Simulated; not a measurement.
## Computed properties of RbCl

RbCl:
```xyz
2
Lattice="3.9326 0.0000 0.0000 0.0000 3.9326 0.0000 0.0000 0.0000 3.9326" Properties=species:S:1:pos:R:3 pbc="T T T"
Rb     0.0000     0.0000     0.0000
Cl     1.9663     1.9663     1.9663
```

Space group Pm-3m (No. 221), CsCl type; conventional cell a = 3.933 Å, b = 3.933 Å, c = 3.933 Å, α = 90.00°, β = 90.00°, γ = 90.00°.

Method: plane-wave PAW r²SCAN. Geometry: relaxed at this level of theory. Other levels are named where they apply.

**Cell and energy**

```yaml
volume_per_atom: 30.41 Å³
density: 3.30 g/cm³
Formation energy from the elements (no fitted shifts): -2149 meV/atom
```

**Electronic structure**

```yaml
band_gap: 5.76 eV (indirect)
valence_band_maximum: at M
conduction_band_minimum: at Γ
smallest_direct_gap_on_the_standard_path: 5.85 eV
electron_effective_mass: 0.38 mₑ (isotropic)
Electron effective mass with spin–orbit coupling: 0.38 mₑ (isotropic)
hole_effective_mass: 0.65, 4.7, 4.7 mₑ (principal values)
Hole effective mass with spin–orbit coupling: 0.65, 4.7, 4.7 mₑ (principal values)
HSE06 gap on the r²SCAN cell: 6.32 eV
Gap with spin–orbit coupling: 5.76 eV
```

**Mechanics**

```yaml
Bulk modulus (Birch–Murnaghan fit): 206 kbar
Pressure derivative B′: 5.0
Elastic constants (relaxed ions, GPa): C11 = 44.8, C12 = 8.5, C44 = 9.2
mechanical_stability: stable (all eigenvalues of C positive)
hill_bulk_and_shear_moduli: 20.6 and 12.1 GPa
Young's modulus: 30.4 GPa
Poisson's ratio: 0.25
debye_temperature_from_the_elastic_constants: 203 K
```

**Dielectric response**

```yaml
Electronic dielectric constant ε∞ (DFPT): 2.54
Static dielectric constant ε0 (ions relaxed, cell fixed): 6.88
Born charges (a third of the trace): Rb +1.21, Cl -1.21 e
```

**Phonons**

```yaml
Highest zone-centre frequency (without LO–TO term): 105 cm⁻¹
zone_centre_stability: no imaginary mode at Γ
dynamical_stability_on_the_path: stable (no imaginary branch)
zero_point_energy: 17.4 meV/atom
Vibrational entropy at 300 K: 47.0 J/(K·mol of atoms)
```

**Charges**

```yaml
bader_charges: Rb +0.86, Cl -0.86 e
```

The workflow started from a Materials Project entry (that database holds measured and hypothetical structures alike); the Crystallography Open Database files this formula in space group No. 221, but the cells were not matched. It is not the phase usual at ambient conditions (space group No. 225). The r²SCAN relaxation kept the symmetry of its start. The references are the lowest solids computed at this level, not always the standard phases (solids in place of the gases). Spin–orbit coupling is left out wherever it is not named.

Potentials: the later of the program's two PAW sets.
